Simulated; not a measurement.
## Data sheet: AlCrB (DFT)

AlCrB:
Space group Cmcm (No. 63); a = 2.985 Å, b = 13.803 Å, c = 2.948 Å, α = β = γ = 90.00°

| atom | site | symmetry | x | y | z |
|---|---|---|---|---|---|
| Al | 4c | m2m | 0.0000 | 0.6915 | 0.2500 |
| B | 4c | m2m | 0.0000 | 0.5328 | 0.2500 |
| Cr | 4c | m2m | 0.0000 | 0.0840 | 0.7500 |
(The calculation used a cell of 6 atoms; values per cell refer to that cell.)

Space group Cmcm (No. 63); conventional cell a = 2.9846 Å, b = 13.8031 Å, c = 2.9475 Å, α = 90.00°, β = 90.00°, γ = 90.00°.

Method: DFT-r²SCAN with PAW potentials. The cell and atoms are relaxed at this level. Other levels are named where they apply.

Cell and energy:

| Quantity | Value |
|---|---|
| Volume per atom | 10.12 Å³ |
| Density | 4.91 g/cm³ |
| Formation energy from the elements (no fitted shifts) | -0.33 eV/atom |

Electronic structure:

| Item | Value |
|---|---|
| Electronic character | metallic (no gap) |
| Density of states at the Fermi level | 0.26 states/eV per atom (mean over ±0.08 eV) |

Magnetism:

| Property | Result |
|---|---|
| Magnetic order | non-magnetic (starting moments vanished) |

Mechanics:

| Quantity | Result |
|---|---|
| Bulk modulus (Birch–Murnaghan fit) | 202 GPa |
| Pressure derivative B′ | 4.5 |

The start of the workflow was typed in or built on a structure type; neither database checked (COD, Materials Project) lists it. Its standing as an ambient phase is unchecked. The r²SCAN relaxation kept the symmetry of its start; its stability against distortions is not shown here. The workflow began spin-polarised and lost its moments. The references are the lowest solids computed at this level, not always the standard phases.

Potentials: the earlier of the program's two PAW sets. The files were generated under PBE; for other functionals the program regenerates the frozen cores, and for LDA and PBEsol the local potential too.
